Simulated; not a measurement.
The relaxed structure here is a generated cell of TiC: the first start was made by placing the elements on the sites of a structure type, and the end was not matched to a known phase here, so it may be hypothetical. Known forms of TiC include space group No. 225.

One stationary structure of TiC. Space group Pm-3m (No. 221), CsCl type. Computed with r2SCAN (plane waves to 500 eV, PAW, scalar-relativistic).

```xyz
2
Lattice="2.7042 0.0000 0.0000 0.0000 2.7042 0.0000 0.0000 0.0000 2.7042" Properties=species:S:1:pos:R:3 pbc="T T T"
Ti     0.0000     0.0000     0.0000
C      1.3521     1.3521     1.3521
```

```json
{
 "volume_per_atom": "9.89 Å³",
 "density": "5.03 g/cm³",
 "band_gap": "no gap (metallic)",
 "Density of states at the Fermi level": "about 1.5 states/eV/atom (0.05 eV Fermi–Dirac broadening, 17×17×17 k-mesh)",
 "shortest_distances": "C–Ti 2.34 Å; Ti–Ti 2.70 Å; C–C 2.70 Å",
 "k-mesh": "17×17×17"
}
```

Band energies at high-symmetry points (eV from the Fermi level; labels of this space group; no spin-orbit coupling), from −5 eV up to 1.2 eV:

```tsv
point	energies
Γ	-1.61 -1.61
X	-1.04 -1.04 -0.66
M	-3.51 -3.51 -0.57
R	–
```

No spin polarisation in the result. A magnetic state may lie lower.

The run could not lower the symmetry of its start; a shaken copy of this end point relaxes with r2SCAN to P6₃/mmc (No. 194), 1.11 eV/atom lower.
